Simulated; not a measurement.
**Al3Ni2Pd and its competing phases**

These are results of DFT PBE, scalar-relativistic, plane waves, PAW, not measurements. Settings: cutoff 420 eV, Γ-centred meshes spaced at most about 0.3 Å⁻¹, and about 0.25 Å⁻¹ or finer for metals (2π included), Gaussian smearing. No spin polarisation.

Energies over the elements count from the elements' standard structures at the same level, with no fitted energy shifts.

Temperature and zero-point effects are left out.

The competitors are the elements and 17 reference phases of this chemical system (from databases or known types, among them Al21Pd8, Al2Ni3, Al2Pd, Al3Ni, Al3Ni2, Al3Ni5, Al3Pd, Al3Pd2), relaxed at the same level; other known phases may be missing.

The candidate was reached from: Ni/Pd ordered on a cell of AlNi.

```
Al Ni Pd
1.0
     4.18023    0.00000    0.00000
    -2.09012    3.62019    0.00000
     0.00000    0.00000    5.14899
Al Ni Pd
3 2 1
Direct
  0.33333 0.66667 0.18251
  0.66667 0.33333 0.81749
  0.00000 0.00000 0.50000
  0.33333 0.66667 0.66600
  0.66667 0.33333 0.33400
  0.00000 0.00000 0.00000
```

**Question.** Is it stable, and against what?

**Answer.** Not stable. Its formation energy is -0.694 eV/atom. The lowest competing mixture at this composition is this:

| phase | space group | source | share of atoms | ΔE_f (eV/atom) |
| --- | --- | --- | --- | --- |
| AlNi | P4/mmm (No. 123) | Materials Project | 0.6667 | -0.653 |
| AlPd | P2_13 (No. 198) | Materials Project | 0.3333 | -0.901 |

The mixture lies at -0.736 eV/atom, and the candidate lies 42 meV/atom above it (41 meV/atom from unrounded values). The candidate matches no cell in the subsets of the Crystallography Open Database and the Materials Project at hand. Such a margin is small enough for a metastable phase. Whether it is a true minimum wasn't tested by phonons.
